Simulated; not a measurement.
These are results of DFT PBE, scalar-relativistic, plane waves, PAW, and for the lanthanide a 4f-in-core norm-conserving potential, in the program, not measurements. All cells share a 660 eV cutoff and Γ-centred k meshes spaced about 0.3 Å⁻¹ or finer (0.25 for metals, 2π included). No spin polarisation in the final relaxations.

These are static total energies at zero pressure. All come from trial cells, and lower structures may exist.

Question: Order these relaxed structures of NdTe2Se by energy, lowest first, with the energy over the lowest of them.
A.

```
CELL_PARAMETERS angstrom
4.28514 0.00000 0.00000
0.00000 4.28514 0.00000
0.00000 0.00000 6.34943
ATOMIC_POSITIONS crystal
Nd 0.00000 0.00000 0.00000
Te 0.00000 0.50000 0.50000
Te 0.50000 0.00000 0.50000
Se 0.50000 0.50000 0.00000
```

B.

```
CELL_PARAMETERS angstrom
-2.11719 2.11719 7.29775
2.11719 -2.11719 7.29775
2.11719 2.11719 -7.29775
ATOMIC_POSITIONS crystal
Nd 0.00000 0.00000 0.00000
Te 0.22963 0.22963 0.00000
Te 0.77037 0.77037 0.00000
Se 0.50000 0.50000 0.00000
```

C.

```
CELL_PARAMETERS angstrom
4.21205 0.00000 0.00000
0.00000 4.21205 0.00000
0.00000 0.00000 16.04799
ATOMIC_POSITIONS crystal
Nd 0.00000 0.50000 0.64202
Nd 0.50000 0.00000 0.35798
Te 0.50000 0.50000 0.00000
Te 0.00000 0.00000 0.00000
Te 0.00000 0.50000 0.28118
Te 0.50000 0.00000 0.71882
Se 0.50000 0.50000 0.50000
Se 0.00000 0.00000 0.50000
```

Answer: C (0 meV/atom), B (11 meV/atom), A (60 meV/atom). Forms: C P4/nmm; B I4/mmm; A P4/mmm. Counting Se or Te atoms around Nd (for each partner element, those within 1.25 times its shortest distance or 1.15 times the sum of covalent radii, where it is the nearest in units of that sum or under 1.3; a plus sign parts groups by distance over the sum of covalent radii): C has Nd 8; B has Nd 6; A has Nd 4+8. 

For metals, differences of a few meV/atom aren't resolved. No dispersion correction is applied, so the spacing and binding between layers, chains or molecules are poorly described (P4/nmm), and this can change margins and order among such cells. Spin–orbit coupling, which can matter for Te, is left out. In I4/mmm, P4/mmm an odd number of valence electrons (the lanthanide is held trivalent, its 4f shell in the core) allows no gap without spin; another valence of the lanthanide, a larger cell or a magnetic state could open one. Cells relaxed within their symmetry can be saddle points. The part of the Crystallography Open Database at hand lists NdTe2Se in space group No. 63, which no cell shown has. Some types were kept out of the candidates beforehand, so the set may lack a known form.

The lanthanide is trivalent by construction, without f bands, f moments or other valences.

Cost: 6 of the runs behind this (inputs of 4 to 8 atoms; 1 unconverged or failed) lasted 1.8 to 8.1 min of wall time each (median 4.9 min), on one thread of Arm Neoverse V2. Launch command: `dft run input.yaml --threads 1 --pin off --max-ram 2816MiB --backend cpu --events-out ev --progress --plain --runs-dir out`. The hosts were shared with other jobs. The program was a development build.
